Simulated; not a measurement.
According to the unnamed program at the LDA level (PAW), Ta$_{2}$Se in the tetragonal phase (P4/nmm; Ta on 2c, Ta on 2c, Se on 2c) relaxes to a = 3.335 Å, c = 9.684 Å. Against the elements it lies at -0.49 eV/atom, with no fitted shifts.

Electronic character: metallic (no gap).

The highest mode at Γ lies at 6.55 THz.

The first step of the workflow began from a Materials Project structure, measured or hypothetical; the Crystallography Open Database files this formula in space group No. 129, but the cells were not matched. Its standing as an ambient phase is unchecked. The cell was relaxed with LDA under the symmetry of its start; whether a distortion lowers the energy is not shown. No spin polarisation was allowed. A crystal of weakly bound layers computed without a dispersion correction: the cell and the soft elastic constants depend strongly on that. As this level gives no gap, phonon frequencies hold no LO–TO term and depend on the k-mesh and smearing (Fermi–Dirac, 0.1 eV here). The references are the lowest solids computed at this level, not always the standard phases. Spin–orbit coupling is left out wherever it is not named.

Potentials: the later of the program's two PAW sets.
